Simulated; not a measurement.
MgSe (wurtzite, space group No. 186) is relaxed with plane-wave PAW PBE. What lattice parameters of the conventional cell result?

a = 4.257 Å, c = 6.865 Å.

Give the free coordinates with the occupied sites.

In one choice of origin and axes:

```csv
atom,site,symmetry,x,y,z
Mg,2b,3m.,0.6667,0.3333,0.0020
Se,2b,3m.,0.3333,0.6667,0.1232
```

Is it a metal or does it have a gap at this level?

A gap of 2.56 eV, direct.

Space group P6_3mc (wurtzite). A made-up cell: these elements were put on the sites of a structure type; the Crystallography Open Database copy checked does not list it. COD files the formula under space group No. 225, so this cell is another polymorph or a model. Whether it is the stable phase at ambient conditions was not checked. The PBE relaxation kept the symmetry of its start; whether a distortion lowers the energy is not shown. Scalar-relativistic: spin–orbit coupling is off unless named, which matters more the heavier the elements.

Potentials: the later of the program's two PAW sets.
